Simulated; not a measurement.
The cell whose phonons are given is a generated cell of Bi: the first start was made by placing the elements on the sites of a structure type, and the end was not matched to a known phase here, so it may be hypothetical. Known forms of Bi include space group No. 166.

Phonons of a relaxed structure of Bi by density-functional perturbation theory (low response-accuracy setting, no LO–TO term) at Γ and zone-boundary points with q components 0 or ½ of the primitive reciprocal vectors. All values below come from PBE (plane waves to 420 eV, PAW, scalar-relativistic). Γ-centred k-mesh 6×6×6 for the phonons (energies of the relaxed cells: 8×8×8 for the parent, 7×7×8 for the cell reached from Γ, 5×5×8 for the one from M), Fermi–Dirac smearing 0.05 eV. The wavenumbers are rounded to 5 cm⁻¹; in metals and narrow-gap cells they move by 10 % and more with mesh and smearing.

```
Bi
1.0
    6.37873     0.00000     0.00000
    0.00000     6.37873     0.00000
    0.00000     0.00000     6.37873
Bi
8
Cartesian
  1.59468   0.00000   3.18936
  4.78404   0.00000   3.18936
  0.00000   3.18936   1.59468
  0.00000   3.18936   4.78404
  3.18936   1.59468   0.00000
  3.18936   4.78404   0.00000
  0.00000   0.00000   0.00000
  3.18936   3.18936   3.18936
```

Space group Pm-3n (No. 223).

### Question
Are there soft modes? Where, and how strong?

### Answer
It is dynamically unstable: imaginary modes at Γ (50i cm⁻¹), X (½, 0, 0) (45i cm⁻¹), M (½, ½, 0) (50i cm⁻¹), R (½, ½, ½) (30i cm⁻¹).

### Question
Give the phonon wavenumbers.

### Answer
```
q                                                                             wavenumbers (cm⁻¹; i marks imaginary)
-----------  ------------------------------------------------------------------------------------------------------
Γ                                              50i (×3), 40i (×6), 20i (×3), 15i (×3), 0 (×3), 40 (×3), 70 (×2), 90
X (½, 0, 0)  45i (×4), 40i (×2), 35i (×2), 30i (×2), 25i (×2), 20i (×2), 5 (×2), 30 (×2), 35 (×2), 70 (×2), 75 (×2)
M (½, ½, 0)            50i (×2), 40i (×2), 35i (×3), 30i, 25i, 20i (×2), 15i (×2), 15, 20, 30 (×2), 35, 45, 75 (×5)
R (½, ½, ½)                                                           30i (×4), 20i (×6), 25 (×6), 40 (×2), 75 (×6)
```

### Question
The atoms are displaced along the most unstable mode at Γ (one member of a degenerate set) (largest move 0.15 Å) and cell and atoms are relaxed. What results?

### Answer
The pattern moves Bi by 1.00 (largest amplitude of each element, relative to the largest of all) and lowers the symmetry to P4₂/m (No. 84) in a cell of 8 atoms. On relaxation it does not go back: it reaches P4₂/m (No. 84), 0.03 eV/atom below the parent; volume +2.5 %.

Space group P4₂/m (No. 84); a = b = 6.5007 Å, c = 6.2953 Å, α = β = γ = 90.00°

```tsv
atom	site	symmetry	x	y	z
Bi	2e	-4..	0.0000	0.0000	0.2500
Bi	4j	m..	0.4258	0.2434	0.0000
Bi	2c	2/m..	0.0000	0.5000	0.0000
```

### Question
The atoms are displaced along the most unstable mode at M (½, ½, 0) (one member of a degenerate set) (largest move 0.15 Å) and cell and atoms are relaxed. What results?

### Answer
The pattern moves Bi by 1.00 (largest amplitude of each element, relative to the largest of all) and lowers the symmetry to Cmme (No. 67) in a cell of 16 atoms. On relaxation it does not go back: it reaches Cmme (No. 67), 0.06 eV/atom below the parent; volume +3.9 %.

Bi is modelled in the orthorhombic space group Cmme (No. 67), Pearson symbol oS32. Lattice parameters: a = 13.107 Å, b = 13.234 Å, c = 6.216 Å, α = 90.00°, β = 90.00°, γ = 90.00°. Bi1 on 8n sees 5 Bi at 3.166–3.408 Å and 4 Bi at 3.668–3.735 Å (no clear gap to further neighbours). Bi2 on 8m is surrounded by 3 Bi at 3.271 Å and 6 Bi at 3.488–3.716 Å. Bi3 on 8j is surrounded by 1 Bi at 3.197 Å and 3 Bi at 3.420–3.495 Å and 6 Bi at 3.716–3.741 Å (no clear gap to further neighbours). Bi4 on 4g is surrounded by 4 Bi at 3.203–3.273 Å and 4 Bi at 3.741 Å (no clear gap to further neighbours). Bi5 on 4b is coordinated by 12 Bi at 3.495–3.712 Å. (Neighbours: up to the widest gap in distance over summed covalent radii, below 1.35, at either atom.)
(The calculation used a cell of 16 atoms; values per cell refer to that cell.)

The calculation was run without spin polarisation.
